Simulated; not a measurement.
ScCuO2 in space group R-3m (No. 166; Sc on 3b, Cu on 3a, O on 6c) at seven volumes, DFT-PBEsol with PAW potentials, shape and atoms relaxed at each. One row is withheld.

```
V (Å³/atom)  P (GPa)  gap on the k-mesh (eV)
-----------  -------  ----------------------
11.403         15.96                    2.06
11.779          9.84                    2.12
12.155          4.56                    2.16
12.530          0.00                    2.19
12.906         -3.94                    2.21
13.282             ?                       ?
13.658        -10.25                    2.22
```

Q: Fit the shown pressures and predict the withheld one.

A: P = (3/2)B₀(x^(7/2) − x^(5/2))[1 + (3/4)(B′ − 4)(x − 1)] with x = (V₀/V)^(2/3). Least squares on the six rows gives V₀ = 12.531 Å³/atom, B₀ = 141 GPa, B′ = 3.91. At V = 13.282, x = 0.9619 and P = -7.32 GPa. The run itself gave -7.33 GPa.

Q: Do the same for the gap.

A: A parabola in y = ln(V/V₀) gives E_g = 2.19 + (0.8)y + (-6)y² eV; at y = 0.0582 that is 2.22 eV. The run gave 2.22 eV.

The workflow started from a Materials Project entry (that database holds measured and hypothetical structures alike); the Crystallography Open Database files this formula in space group No. 166, but the cells were not matched. Whether it is the stable phase at ambient conditions was not checked. The PBEsol relaxation kept the symmetry of its start; whether a distortion lowers the energy is not shown. The run is not spin-polarised. No Hubbard U is applied.

Potentials: the later of the program's two PAW sets.
